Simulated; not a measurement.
# SnTe and its competing phases

Method: DFT PBE, scalar-relativistic, plane waves, PAW. All cells share a 420 eV cutoff and Γ-centred k meshes spaced at most about 0.3 Å⁻¹ (about 0.25 or finer for metals, 2π included). No spin polarisation.

Energies over the elements count from the elements' standard structures at the same level, with no fitted energy shifts. The references include grey tin.

All energies are static (0 K, no zero-point motion). Spin–orbit coupling, which can matter for Te, is left out. The reference form of Te is held partly by dispersion forces, which this level lacks.

The competitors are the elements and 3 reference phases of this chemical system (from databases or known types: Sn3Te, SnTe, SnTe3), relaxed at the same level; other known phases may be missing.

The candidate was reached from: WC type (P-6m2).

```yaml
crystal:
  lattice:
    - [4.27513, 0.00000, 0.00000]
    - [-2.13756, 3.70237, 0.00000]
    - [0.00000, 0.00000, 4.16256]
  atoms:
    - { symbol: Sn, position: [0.66667, 0.33333, 0.50000] }
    - { symbol: Te, position: [0.00000, 0.00000, 0.00000] }
```

Q: Where does it stand against these competitors?

A: Not the lowest form: another structure of the same formula lies lower. Its formation energy is -0.158 eV/atom. The lowest competing phase at this composition is this:

```csv
phase,space group,source,share of atoms,ΔE_f (eV/atom)
SnTe,Fm-3m (No. 225),Materials Project,1.0000,-0.288
```

The candidate lies 130 meV/atom above this phase. The candidate matches no cell in the subsets of the Crystallography Open Database and the Materials Project at hand. It is metastable at best. Whether it is a true minimum wasn't tested by phonons. It has the tungsten carbide type.
